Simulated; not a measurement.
**Question.** Monolayer ScN4Si2 (MA2Z4 (octahedral core, outer Z over the far inner Z)-type, P-3m1 in the vacuum cell, 7 atoms) is relaxed with DFT-PBE with PAW potentials. What in-plane lattice and thickness result?

**Answer.** a = 2.987 Å; 7.06 Å between the outermost nuclei.

Electronic character: metallic. Work function: 6.95 eV. Highest zone-centre frequency: 891 cm⁻¹. Dynamical stability at Γ: no clearly imaginary mode.

The layer was typed in or built on a layer type; whether it exists free-standing was not checked. Symmetry was held in the PBE relaxation. The workflow began spin-polarised and lost its moments. Only the primitive cell was computed, so magnetic orders that need a larger cell were not within reach. As this level gives no gap, phonon frequencies hold no LO–TO term and depend on the k-mesh and smearing (Fermi–Dirac, 0.1 eV here).

Potentials: the later of the program's two PAW sets.
